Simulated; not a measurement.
B:
```cif
data_B6
_chemical_formula_sum 'B6'
_space_group_name_H-M_alt 'P 1'
_space_group_IT_number 1
_cell_length_a 4.14421
_cell_length_b 4.14421
_cell_length_c 4.14421
_cell_angle_alpha 90.000
_cell_angle_beta 90.000
_cell_angle_gamma 90.000
loop_
_space_group_symop_operation_xyz
  'x, y, z'
loop_
_atom_site_label
_atom_site_type_symbol
_atom_site_fract_x
_atom_site_fract_y
_atom_site_fract_z
_atom_site_occupancy
B1 B 0.19533 0.50000 0.50000 1
B2 B 0.80467 0.50000 0.50000 1
B3 B 0.50000 0.19533 0.50000 1
B4 B 0.50000 0.80467 0.50000 1
B5 B 0.50000 0.50000 0.19533 1
B6 B 0.50000 0.50000 0.80467 1
```

Relaxed with PBEsol.

Decompose the optical modes at the zone centre into irreducible representations, and say which are infrared and Raman allowed.

Point group m-3m: Γ_opt = A1g + Eg + T1g + T1u + T2g + T2u. Infrared: T1u. Raman: A1g, Eg, T2g.

Assign frequencies (DFPT, plane-wave PAW PBEsol).

T2g 240, T1g 419, T2u 437, T1u 707, Eg 847, A1g 1305 cm⁻¹.

Space group Pm-3m. The start of the workflow was typed in or built on a structure type; neither database checked (COD, Materials Project) lists it. It is not the phase usual at ambient conditions (space group No. 166). The PBEsol relaxation kept the symmetry of its start; whether a distortion lowers the energy is not shown. As this level gives no gap, phonon frequencies hold no LO–TO term and depend on the k-mesh and smearing (Fermi–Dirac, 0.1 eV here).

Potentials: the earlier of the program's two PAW sets. The files were generated under PBE; for other functionals the program regenerates the frozen cores, and for LDA and PBEsol the local potential too.
